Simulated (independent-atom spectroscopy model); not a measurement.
**EuCd: calculated X-ray and electron spectroscopy data**

Density 7.307 g/cm³ (from a DFT-relaxed cell); formula mass 264 g/mol; mass fractions Eu 57.5 %, Cd 42.5 %.

**X-ray fluorescence.** Calculated with the Sherman equation for a thick sample under monochromatic light: primary fluorescence only, ideal detector. Only a fixed set of main lines is modelled (Kα, Kβ; from Sc Lℓ, Lη, Lα, Lβ1-4,6,15, Lγ1-3; from Gd Mα and Mβ, which are rough), and Siegbahn partners within 80 eV are merged at their weighted mean. Lines under 1 keV or 0.3 % are left out.

Conditions: 12 keV photons, incidence 30°, take-off 60° from the surface.

```tsv
energy (keV)	assignment	relative intensity	depth (μm)
3.133	Cd Lα1,2	8.6	1.1
3.317	Cd Lβ1	4.0	1.2
3.389	Cd Lβ3,4	1.7	1.3
3.528	Cd Lβ2,15	1.1	1.4
3.718	Cd Lγ1	0.37	1.1
5.177	Eu Lℓ	3.3	1.7
5.817	Eu Lη	1.6	2.1
5.843	Eu Lα1,2	100.0	2.1
6.438	Eu Lβ4	9.1	2.4
6.457	Eu Lβ1	68.2	2.4
6.571	Eu Lβ3	13.5	2.5
6.617	Eu Lβ6	1.1	2.5
6.844	Eu Lβ2,15	21.1	2.6
7.484	Eu Lγ1	10.9	2.2
7.784	Eu Lγ2,3	4.7	2.1
```

The depth is the 1/e sampling depth of each line in this geometry.

**X-ray optical constants.** With n = 1 − δ + iβ, δ and β are computed by summing Henke factors over the formula unit; they are rough near edges. The attenuation length counts photoabsorption alone, and no critical angle is given where β exceeds 0.3 δ.

```csv
hν (eV),δ,β,attenuation length (μm),critical angle (°)
71.8,5.260e-02,4.992e-02,0.0275,–
343,3.815e-03,1.688e-03,0.170,–
392.4,2.746e-03,1.352e-03,0.186,–
1060,5.809e-04,2.696e-04,0.345,–
2293.2,2.167e-04,5.768e-05,0.746,1.19
6403.8,2.874e-05,3.158e-06,4.88,0.434
17479.3,4.138e-06,1.873e-07,30.1,0.165
```

The total electron density is 1.85 per Å³.

**Photoelectron survey.** Simulated survey. Each area is atoms × Dirac-Hartree-Slater cross section × dipole angular factor (unpolarised light) × TPP-2M mean free path, with flat transmission and tabulated elemental binding energies, so there are no chemical shifts. The TPP-2M gap parameter is set to 0, which shortens the paths if the solid is an insulator. Listed are full shells bound by more than 14 eV, with kinetic energy above 150 eV and area above 1 % of the strongest (a doublet is listed only if both partners pass the cuts on binding and kinetic energy, and then whole if its stronger partner passes 1 %); Auger lines and the 2s levels of N, O and F are left out, and shallow levels are bands in real solids.

Conditions: photon energy 1486.7 eV, 54.7° between source and analyser.

```csv
binding energy (eV),assignment,relative intensity
22.0,Eu 5p,4.9
32.0,Eu 5s,1.7
63.9,Cd 4p,14.1
109.8,Cd 4s,4.2
127.7,Eu 4d5/2,34.4
133.0,Eu 4d3/2,23.9
257.0,Eu 4p3/2,20.9
284.0,Eu 4p1/2,9.6
360.0,Eu 4s,7.8
405.2,Cd 3d5/2,59.9
411.9,Cd 3d3/2,41.2
618.4,Cd 3p3/2,37.2
652.6,Cd 3p1/2,17.9
772.0,Cd 3s,11.8
1127.5,Eu 3d5/2,100.0
1158.6,Eu 3d3/2,65.6
```
